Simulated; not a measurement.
An input:

Input:
```yaml
crystal:
  lattice:
    - [1.6542902824, -9.7452122451, 0.0]
    - [1.6542902824, 9.7452122451, 0.0]
    - [0.0, 0.0, 3.1277701975]
  atoms:
    - { symbol: Nb, position: [0.5688923701, 0.4311076299, 0.75] }
    - { symbol: Nb, position: [0.4311076299, 0.5688923701, 0.25] }
    - { symbol: Nb, position: [0.297574995, 0.702425005, 0.75] }
    - { symbol: Nb, position: [0.702425005, 0.297574995, 0.25] }
    - { symbol: B, position: [0.9770757698, 0.0229242302, 0.75] }
    - { symbol: B, position: [0.0229242302, 0.9770757698, 0.25] }
    - { symbol: B, position: [0.8844599318, 0.1155400682, 0.75] }
    - { symbol: B, position: [0.1155400682, 0.8844599318, 0.25] }
    - { symbol: B, position: [0.1650348151, 0.8349651849, 0.75] }
    - { symbol: B, position: [0.8349651849, 0.1650348151, 0.25] }
kpoints:
  mp_grid: { grid: [13, 13, 13] }
hamiltonian:
  xc: r2scan
  pseudopotentials: { kind: paw }
scf:
  occupations: { method: gaussian, width: 0.05 }
relax:
  f_tol: 0.01
  max_steps: 60
  cell: { stress_tol: 0.03 }
output: { eigenvalues: true }
```

Question: How many symmetry operations and irreducible k-points will the run report?

Answer: 8 operations, 343 of 2197 k-points.

Question: With a cutoff of 500 eV, how many plane waves at Γ?

Answer: 2531.

It took about 14 core-minutes (a rough figure) on shared server cores.

Space group Cmcm. The workflow started from a Materials Project entry (that database holds measured and hypothetical structures alike); the Crystallography Open Database copy checked does not list it. Its standing as an ambient phase is unchecked. The cell was relaxed with r²SCAN under the symmetry of its start; its stability against distortions is not shown here. The run is not spin-polarised.

Potentials: the later of the program's two PAW sets.

The program is a plane-wave DFT code.
